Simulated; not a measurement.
HgF:
```xyz
4
Lattice="-1.8181 1.8181 5.4928 1.8181 -1.8181 5.4928 1.8181 1.8181 -5.4928" Properties=species:S:1:pos:R:3 pbc="T T T"
Hg     0.0000     0.0000     9.7197
Hg     0.0000     0.0000     1.2659
F      0.0000     0.0000     7.5705
F      0.0000     0.0000     3.4151
```

Relaxed with r²SCAN+D4. Special points in fractions of this cell's reciprocal vectors: Γ (0.000, 0.000, 0.000); X (0.000, 0.000, 0.500); P (0.250, 0.250, 0.250); N (0.000, 0.500, 0.000); M (0.500, 0.500, -0.500); S (0.277, 0.723, -0.277); S0 (-0.277, 0.277, 0.277); R (-0.055, 0.055, 0.500); G (0.500, 0.500, -0.055).

**Question.** List the band energies nearest the valence-band maximum at these points for DFT-r²SCAN+D4 with spin–orbit coupling with PAW potentials.

**Answer.** In eV from the valence-band maximum; about four levels below and three above (degenerate sets whole), none deeper than 8.9 eV; points with the same levels are listed once.

```csv
k,below,above
Γ,-2.25 -2.25 -2.18 -2.18,4.10 4.10 6.45 6.45
X,-2.06 -2.06 0.00 0.00,4.78 4.78 5.20 5.20
P,-2.06 -2.06 0.00 0.00,4.76 4.76 5.23 5.23
N,-1.62 -1.62 -0.37 -0.37,3.60 3.60 4.95 4.95
M,-2.18 -2.18 -1.22 -1.22,1.76 1.76 8.67 8.67
S,-1.35 -1.35 -0.51 -0.51,3.96 3.96 4.15 4.15
R,-1.96 -1.96 -0.01 -0.01,4.71 4.71 5.18 5.18
```

Space group I4/mmm. The workflow started from a Materials Project entry (that database holds measured and hypothetical structures alike); the Crystallography Open Database files this formula in space group No. 139, but the cells were not matched. Its standing as an ambient phase is unchecked. Symmetry was held in the r²SCAN+D4 relaxation; its stability against distortions is not shown here.

Potentials: the later of the program's two PAW sets.
